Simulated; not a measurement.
Starting cell, TaC (rock salt):

```
CELL_PARAMETERS angstrom
      0.00000     4.47586     4.47586
      2.23793     0.00000     2.23793
      2.23793     2.23793     0.00000
ATOMIC_POSITIONS crystal
  C  0.00000 0.00000 0.00000
  C  0.50000 0.00000 0.00000
  Ta 0.25000 0.50000 0.50000
  Ta 0.75000 0.50000 0.50000
```

In this cell atom 3 (Ta, nearest neighbour C at 2.238 Å; its periodic images, 3.2 Å or more away, move with it) is moved by s towards the nearest neighbour, unit vector (-1.000, 0.000, 0.000); all other atoms and the cell stay fixed.

These are PBE (plane waves to 420 eV, PAW, scalar-relativistic) values and carry that method's errors. k mesh 7×14×14 (Γ-centred), Fermi-Dirac smearing 0.05 eV. With partly filled bands, energies and forces of such displacements shift with the k mesh and the smearing. F∥ is the force on the atom along that direction. Spin-orbit coupling is left out, though Ta is heavy. TaC is run without spin polarisation. TaC was relaxed with its symmetry unable to fall.

| s (Å) | F∥ (eV/Å) |
|---|---|
| -0.220 | 3.011 |
| -0.176 | 2.144 |
| -0.132 | 1.422 |
| -0.088 | 0.860 |
| -0.044 | 0.413 |
| 0.000 | 0.000 |
| 0.044 | -0.413 |
| 0.088 | -0.860 |
| 0.132 | -1.422 |
| 0.176 | -2.144 |
| 0.220 | -3.011 |

What is the force constant k = d²E/ds² of this move at s = 0?

9.25 eV/Å². The forces along the line at the two nearest points give (0.413 − (-0.413)) / (2·0.044) = 9.39 eV/Å²; the next pair corrects for the finite step.

(For displaced atoms, the force is minus the slope of the energy, and its curvature is a force constant, which sets phonon frequencies.)
